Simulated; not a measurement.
YN:
```cif
data_NY
_chemical_formula_sum 'Y1 N1'
_space_group_name_H-M_alt 'P 1'
_space_group_IT_number 1
_cell_length_a 3.46912
_cell_length_b 3.46912
_cell_length_c 3.46912
_cell_angle_alpha 60.000
_cell_angle_beta 60.000
_cell_angle_gamma 60.000
loop_
_space_group_symop_operation_xyz
  'x, y, z'
loop_
_atom_site_label
_atom_site_type_symbol
_atom_site_fract_x
_atom_site_fract_y
_atom_site_fract_z
_atom_site_occupancy
Y1 Y 0.50000 0.50000 0.50000 1
N1 N 0.00000 0.00000 0.00000 1
```

This is the PBE-relaxed structure.

Problem. All from DFT-PBE with PAW potentials, unless another level is named. Give the Bader charges.

Solution. Y +1.89, N -1.89 e.

Space group Fm-3m (rock salt). No spin polarisation was allowed.

Potentials: the later of the program's two PAW sets.
